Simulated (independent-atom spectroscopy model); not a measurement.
Model calculation of the refractive index n = 1 − δ + i β from Henke atomic scattering factors, independent atoms; the tables cover 30 eV to 30 keV.

The intended calculation: MnBr₂, density 4.559 g/cm³, photon energy 6403.8 eV.

Task: The run returned δ = 1.951e-02 and β = 9.580e-04. What was wrong with the input?

Result: The density was typed in kg/m³, 1000 times too large, and δ and β scale with it. The sound input gives δ = 1.951e-05 and β = 9.580e-07. The typed input was:

```yaml
formula: MnBr2
density: 4559   # g/cm3
photon_energy: 6403.8   # eV
```
